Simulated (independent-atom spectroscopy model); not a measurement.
# X-ray reflectivity of Hf / SrTiO₃

Calculated: specular X-ray reflectivity by Parratt recursion with Névot-Croce roughness and Henke factors; no beam divergence or background; θ is the grazing angle of incidence, not 2θ. Photon energy 6930.3 eV; layers from the top.

```
 layer  density (g/cm³)  thickness (nm)  roughness of its top (nm)
    Hf            11.53            26.8                       0.36
SrTiO₃             5.12       substrate                       0.16
```

(θ (°), log₁₀ R): (0.090, -0.02), (0.130, -0.02), (0.170, -0.03), (0.210, -0.04), (0.250, -0.05), (0.290, -0.06), (0.330, -0.08), (0.370, -0.10), (0.410, -0.13), (0.450, -0.18), (0.490, -0.32), (0.530, -0.74), (0.570, -0.84), (0.610, -1.27), (0.650, -1.40), (0.690, -1.33), (0.730, -1.69), (0.770, -2.02), (0.810, -1.76), (0.850, -1.82), (0.890, -2.27), (0.930, -2.44), (0.970, -2.13), (1.010, -2.17), (1.050, -2.59), (1.090, -2.88), (1.130, -2.50), (1.170, -2.44), (1.210, -2.75), (1.250, -3.27), (1.290, -2.92), (1.330, -2.71), (1.370, -2.86), (1.410, -3.39), (1.450, -3.43), (1.490, -3.03), (1.530, -3.00), (1.570, -3.34), (1.610, -3.92), (1.650, -3.45), (1.690, -3.21), (1.730, -3.34), (1.770, -3.89), (1.810, -4.05), (1.850, -3.53), (1.890, -3.44), (1.930, -3.72), (1.970, -4.45), (2.010, -4.03), (2.050, -3.66), (2.090, -3.70), (2.130, -4.17), (2.170, -4.77), (2.210, -4.05), (2.250, -3.83), (2.290, -4.00), (2.330, -4.69), (2.370, -4.74), (2.410, -4.13), (2.450, -4.04)

The reflectivity stays below one half from 0.49° on. Away from its ends the grid shows 11 minima deeper than 0.02 in log₁₀ R, and log₁₀ R is -4.0 at 2.45°.
